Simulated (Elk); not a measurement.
# EuIn (P4/mmm): Fourier components of the computed spin density

```xyz
2
Lattice="3.7946 0.0000 0.0000 0.0000 3.7946 0.0000 0.0000 0.0000 4.3007" Properties=species:S:1:pos:R:3 pbc="T T T"
Eu    0.0000    0.0000    0.0000
In    1.8973    1.8973    2.1504
```

The source of the geometry is a structure from the Materials Project; atoms and cell stay fixed.

Settings: LDA, 9×9×8 k mesh, Fermi–Dirac smearing of 0.05 eV. Elk is version 11.2.3 with local patches, all-electron APW+lo. Site moments are integrated in spheres about the atoms. Seed fields start moments on Eu1↑. DFT+U: U = 3.5 eV, J = 0.5 eV on Eu f.

Site moments (μB): Eu1 6.94, In2 0.01. Cell moment 7.18 μB.

F_M is the Fourier component of the spin density over the cell (no orbital part, no thermal factor), F_c that of the electron density; indices refer to the reciprocal vectors of the cell shown.

| h k l | equivalent reflections | sin θ/λ (1/Å) | size of F_M (μB/cell) | size of F_c (e/cell) |
| --- | --- | --- | --- | --- |
| 0 0 0 | 1 | 0.000 | 7.179 | 112.00 |
| 0 0 -1 | 2 | 0.116 | 6.256 | ? |
| 1 0 0 | 4 | 0.132 | 6.039 | ? |
| 0 1 1 | 8 | 0.176 | 5.409 | 94.37 |
| -1 1 0 | 4 | 0.186 | 5.255 | 93.03 |
| 1 -1 1 | 8 | 0.220 | 4.774 | 12.09 |
| 0 0 -2 | 2 | 0.233 | 4.581 | 87.12 |
| 2 0 0 | 4 | 0.264 | 4.151 | 83.33 |
| -1 0 -2 | 8 | 0.267 | 4.101 | 11.46 |
| 0 2 1 | 8 | 0.288 | 3.815 | 11.19 |
| -2 -1 0 | 8 | 0.295 | 3.727 | 11.12 |
| -1 1 -2 | 8 | 0.298 | 3.679 | 79.29 |
| 2 1 1 | 16 | 0.317 | 3.435 | 77.16 |
| 0 0 3 | 2 | 0.349 | 3.028 | 10.53 |
| 0 -2 -2 | 8 | 0.351 | 3.003 | 73.42 |
| 2 2 0 | 4 | 0.373 | 2.758 | 71.25 |
| 1 0 3 | 8 | 0.373 | ? | 71.22 |
| -2 -1 2 | 16 | 0.375 | 2.719 | 10.30 |
| 2 -2 -1 | 8 | 0.390 | 2.557 | 10.17 |
| 3 0 0 | 4 | 0.395 | 2.504 | 10.12 |
| -1 1 -3 | 8 | 0.395 | 2.499 | 10.12 |
| 3 0 -1 | 8 | 0.412 | 2.332 | 67.47 |
| 1 -3 0 | 8 | 0.417 | 2.287 | 67.05 |
| 3 1 -1 | 16 | 0.433 | 2.129 | 9.81 |
| 2 0 3 | 8 | 0.437 | 2.084 | 9.77 |
| 2 2 -2 | 8 | 0.439 | 2.068 | 65.06 |

Problem. Fill in "size of F_c (e/cell)" for the row "0 0 -1".

Solution. 12.86.

Problem. Fill in "size of F_c (e/cell)" for the row "1 0 0".

Solution. 12.68.

Problem. Fill in "size of F_M (μB/cell)" for the row "1 0 3".

Solution. 2.750.

Problem. One atom carries nearly all of the moment. What form factor |F_M|/|F_M(000)| does (0 1 1) give?

Solution. 0.75 at sin θ/λ = 0.176 1/Å.

Elk makes no search for lower states. Spin–orbit coupling is left out although heavy atoms are present. With open f shells a run can end in a state that isn't the lowest. None of this fixes the real material's magnetic order: only patterns that fit the cell were computed, at zero temperature, with a functional that can overstate moments.

Cost: the Elk run behind this (2 atoms in its input) took 1.8 min on 2 threads of Intel Xeon 6975P-C (Granite Rapids). Command: `OMP_NUM_THREADS=2 elk`. The host was shared, so the time is rough.
